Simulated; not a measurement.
The elements of this relaxed trial crystal are hidden behind letters.

```
lattice vectors (Å)
   0.0000    4.4716    5.8072
   2.3013    0.0000    5.8072
   2.3013    4.4716    0.0000
fractional positions
X 0.8228 0.4860 0.5140
X 0.4860 0.8228 0.1772
X 0.5140 0.1772 0.8228
X 0.1772 0.5140 0.4860
X 0.0000 0.0000 0.0000
Z 0.5000 0.5000 0.5000
```

The calculation used DFT PBE, scalar-relativistic, plane waves, PAW. Cutoff 420 eV, Γ-centred 10×10×10 mesh (6-atom cell), Gaussian smearing of 0.10 eV, no spin polarisation.

```
Space group                                 : Fmmm (No. 69)
Conventional cell                           : a = 4.603 Å, b = 8.943 Å, c = 11.614 Å
Volume per atom                             : 19.92 Å³
Density                                     : 5.66 g/cm³
Energy over the elements                    : 0.00 eV/atom
Gap on the 10×10×10 mesh of the 6-atom cell : 0 eV (a metal)
```

Energies are uncorrected and count from the elements' standard states at the same level.

Question: X is a p-block element of period 4 and Z is a d-block element of period 4. Which elements are they?

Answer: X = Ga, Z = Ni, so the formula is Ga5Ni. Density times volume gives a mean mass of 5.66 × 19.92/1.6605 = 67.9 u per atom, and this set has 67.9 u. Ga on a site of symmetry m has 1 Ni at 2.34 Å and 3 Ga at 2.66–2.73 Å; Ga on a site of symmetry mmm is surrounded by 2 Ni at 2.30 Å; Ni has 6 Ga at 2.30–2.34 Å. Other sets within the hints have nearly the same mass, so mass alone doesn't settle it; this one was computed.

Trial moments died out on the coarse mesh, so the last step has no spin; another magnetic start might hold. A structure relaxed within its symmetry needn't be a true minimum.

Wall time of the runs with 6 atoms in the input, where recorded: PBE single point, 6.6 s; PBE cell relaxation (2 runs), 1.8 to 1.9 min each. They ran on 4 threads of Arm Neoverse V2. Launch command: `dft run input.yaml --threads 4 --pin off --max-ram 8192MiB --backend cpu --events-out ev --progress --plain --runs-dir out`. Each time covers all that its run computed. The hosts were shared with other jobs. The program was a development build.
